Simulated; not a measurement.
CmTe in the CsCl-type structure

Level of theory: DFT, PBE+U (U_eff = 4 eV on Cm 5f), scalar-relativistic, collinear spin; plane waves to 420 eV with PAW datasets, 8×8×8 k-mesh, Gaussian smearing of 0.05 eV. The datasets are the program's generated set soft_2.

```yaml
crystal:
  lattice:
    - [3.85920, 0.00000, 0.00000]
    - [0.00000, 3.85920, 0.00000]
    - [0.00000, 0.00000, 3.85920]
  atoms:
    - { symbol: Cm, position: [0.00000, 0.00000, 0.00000] }
    - { symbol: Te, position: [0.50000, 0.50000, 0.50000] }
```

This is a trial structure: such lanthanide and actinide compounds mostly take the rock-salt structure.

The geometry is fixed. Moments are started on Cm in several ways. q is the propagation vector of an order in a doubled cell, in units of this cell's reciprocal vectors; doubled cells take an equivalent mesh or are counted from a ferromagnetic run in the same cell, unless said otherwise. Energies count from the first row, the state in which the cell was relaxed.

The starts:
- ferromagnetic
- no spin polarisation
- antiparallel, q = (0, 0, 1/2)
- antiparallel, q = (0, 1/2, 1/2)
- antiparallel, q = (1/2, 1/2, 1/2)

(1) Which start ends lowest?

Answer:

(1) Lowest: ferromagnetic.

```tsv
start	largest typed moment (μB)	ΔE (meV/atom)	gap on the mesh (eV)	P (GPa)	final spin moments (μB)
ferromagnetic	8.04*	0.0	metal	0.0	Cm 7.31; Te -0.06
no spin polarisation	0.00	2989.6	metal	3.3	none
antiparallel, q = (0, 0, 1/2)	7.00*	50.1	metal	0.1	Cm 7.23, -7.23
antiparallel, q = (0, 1/2, 1/2)	7.00*	71.1	metal	-0.1	Cm 7.12, -7.12
antiparallel, q = (1/2, 1/2, 1/2)	7.00*	89.6	metal	-0.4	Cm 7.07, -7.07
```

A star marks runs that didn't start from the typed moments alone: they went on from the state of an earlier run.

The program noted a lower state or an instability beside: antiparallel, q = (0, 0, 1/2); antiparallel, q = (0, 1/2, 1/2); antiparallel, q = (1/2, 1/2, 1/2). The lower rows of the table may be what it saw.

The row without spin polarisation prices the pairing of the open shell's electrons, in one of several fillings that the shell can take under U, not a magnetic ordering energy.

Only orders that fit these small cells were tried, so the real crystal's order may be another.

Spin–orbit coupling, which matters for such heavy elements, is left out. The run wasn't fully tested for a lower electronic state. Site moments are of spin, integrated over atomic spheres.

Run times: 7 of the runs behind this (inputs of 2 to 4 atoms) needed 18 to 65 s of wall time each (median 29 s), on 2 threads (processor not recorded). The program was a development build.
